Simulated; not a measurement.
## NbAs$_{4}$Ge$_{2}$ as a free-standing sheet: computed properties

NbAs4Ge2:
```xyz
7
Lattice="3.7639 0.0000 0.0000 -1.8819 3.2596 0.0000 0.0000 0.0000 47.0000" Properties=species:S:1:pos:R:3 pbc="T T F"
As     0.0000     2.1731    18.4057
Ge     1.8819     1.0865    19.5495
As     1.8819     1.0865    21.9978
Nb     0.0000     0.0000    23.5000
As     1.8819     1.0865    25.0022
Ge     1.8819     1.0865    27.4505
As     0.0000     2.1731    28.5943
```
The layer is periodic in x and y and isolated along z.

Method: PBE (plane waves, PAW). Lattice and atoms are relaxed at this level; other levels are named.

Structure:

| Property | Result |
|---|---|
| In-plane lattice | a = 3.764 Å |
| Distance between the outermost nuclei | 10.19 Å |

Electronic structure:

| Property | Result |
|---|---|
| Electronic character | metallic |
| Work function | 4.96 eV |
| Gap with spin–orbit coupling | none |

Space group P-6m2 (MA2Z4 (prismatic core, outer Z over the empty site)-type). The layer was typed in or built on a layer type; whether it exists free-standing was not checked. Symmetry was held in the PBE relaxation; whether a distortion lowers the energy is not shown. The workflow began spin-polarised and lost its moments. The result is non-magnetic. The cell computed holds only one Nb atom, so no antiferromagnetic order was within reach. Spin–orbit coupling is left out wherever it is not named.

Potentials: the later of the program's two PAW sets.
